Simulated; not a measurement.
Given:

A bilayer cut from bulk As (A7 type, space group R-3m), in the bulk's stacking and in-plane cell, with 15 Å of vacuum. The upper layer (atoms 3 to 4) slides over the lower.

```xyz
4
Lattice="3.7840 0.0000 0.0000 1.8920 3.2771 0.0000 0.0000 0.0000 19.6553" Properties=species:S:1:pos:R:3 pbc="T T T"
As     3.7840     2.1847     7.4554
As     0.0000     0.0000     8.7620
As     1.8920     1.0924    10.8933
As    -1.8920    -1.0924    12.1999
```

In-plane vectors a = (3.784, 0.000) Å, b = (1.892, 3.277) Å, area 12.40 Å². The shift is s times the vector a + b (length 6.554 Å), so s = 1 restores the start. Atoms relax along the normal only. γ = [E(shift) − E(0)] / area.

Method: PBE-D3(BJ) (plane waves to 420 eV, PAW, scalar-relativistic). k mesh 10×10×1 (Γ-centred), Fermi-Dirac smearing 0.05 eV. E is the zero-smearing estimate. As was relaxed with its symmetry unable to fall. The PAW data are the program's earlier set. The zero of γ is zero shift.

The scan covers s from 0.000 to 0.917 in 12 points.

Problem. At which s is γ highest?

Solution. s = 0.667.

Problem. Does γ have a local minimum between the ends of the line, and at which s?

Solution. s = 0.333.

Problem. What is the highest γ among twelve even steps of s?

Solution. 436 mJ/m².

Problem. What is γ at the local minimum s = 0.333?

Solution. 265 mJ/m².

Problem. Which atoms are eclipsed at s = 0.667?

Solution. As above As.

(The slope of γ gives the shear force per area between the displaced halves; near zero shift its curvature is an elastic stiffness.)
